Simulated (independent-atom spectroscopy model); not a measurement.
## YbH₂ClO₂: neutron scattering length density

Material: YbH₂ClO₂, density 5.868 g/cm³ (from a cell in the Crystallography Open Database). Computed from tabulated neutron scattering lengths and cross sections; absorption goes as the wavelength, and magnetic scattering is left out.

Wavelength 4 Å, hydrogen as deuterium at the same cell volume (the density given is that of the natural compound).

- Scattering length density: 6.84 × 10⁻⁶ Å⁻²
- Critical q: 0.0185 Å⁻¹
- Absorption coefficient: 2.21 cm⁻¹
- Incoherent coefficient: 0.195 cm⁻¹
- N × coherent cross section (no crystal structure): 0.737 cm⁻¹
- 1/e length, absorption and incoherent: 4.15 mm
- X-ray scattering length density at Cu Kα (rₑNΣf₁, Henke): 40.3 × 10⁻⁶ Å⁻²
